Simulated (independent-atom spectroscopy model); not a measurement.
Calculated for a thin film: kinematic factor at the mean atomic weight, Rutherford cross section in the laboratory frame with L'Ecuyer screening, area = atoms × cross section. Energy loss, isotope splitting and nuclear resonances are left out, resolution is ideal, and atoms about as light as the ion give no peak. Conditions: 2 MeV ⁷Li ions, scattering angle 170°.

Question: Every element of the compound shows at least one peak. Which elements are present, and in what ratio?

```
energy (keV)  relative intensity
         309                45.4
         827                50.2
        1113               100.0
```

In this model the signal per atom, relative to the largest, is 0.0909 for the peak at 309, 0.502 for the peak at 827, 1.00 for the peak at 1113.

Answer: TiSO₅. Assignments: 309 O, 827 S, 1113 Ti. Intensity over signal per atom gives O 45.4/0.0909 ≈ 500, S 50.2/0.502 ≈ 100, Ti 100.0/1.00 ≈ 100, in the ratio 5 : 1 : 1.
